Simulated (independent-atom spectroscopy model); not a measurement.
Simulated: specular X-ray reflectivity by Parratt recursion with Névot-Croce roughness and Henke factors; no beam divergence or background; θ is the grazing angle of incidence, not 2θ. Photon energy 10000 eV (λ = 1.2398 Å).

Q: A film of MgO lies on SrTiO₃ (density 5.12 g/cm³, roughness 0.37 nm). What thickness, density and surface roughness give this curve?

```
θ (°)  log₁₀ R
  0.1     0.00
 0.15    -0.01
  0.2    -0.02
 0.25    -0.18
  0.3    -1.64
 0.35    -2.64
  0.4    -2.89
 0.45    -2.71
  0.5    -2.65
 0.55    -2.68
  0.6    -2.78
 0.65    -2.93
  0.7    -3.12
 0.75    -3.37
  0.8    -3.69
 0.85    -4.10
  0.9    -4.63
 0.95    -4.99
    1    -4.75
 1.05    -4.52
  1.1    -4.41
 1.15    -4.39
  1.2    -4.43
 1.25    -4.53
  1.3    -4.69
 1.35    -4.92
  1.4    -5.24
 1.45    -5.70
  1.5    -6.54
 1.55    -7.40
  1.6    -6.26
 1.65    -5.91
  1.7    -5.76
 1.75    -5.72
  1.8    -5.75
 1.85    -5.84
  1.9    -5.99
 1.95    -6.20
    2    -6.49
 2.05    -6.85
  2.1    -7.26
 2.15    -7.39
  2.2    -7.21
 2.25    -7.03
  2.3    -6.95
 2.35    -6.93
  2.4    -6.97
 2.45    -7.05
  2.5    -7.18
 2.55    -7.35
```

A: The curve was made with thickness 5.87 nm, density 3.27 g/cm³ and roughness 0.59 nm. In a fit the fringe spacing fixes the thickness, the fringe contrast the density (the film is lighter than the substrate, whose critical angle can dominate), and the decay at high angle the roughness. Three successive clear minima on this grid, from 0.95° to 2.15°, give λ/(2Δsin θ) ≈ 5.9 nm without a refraction correction.
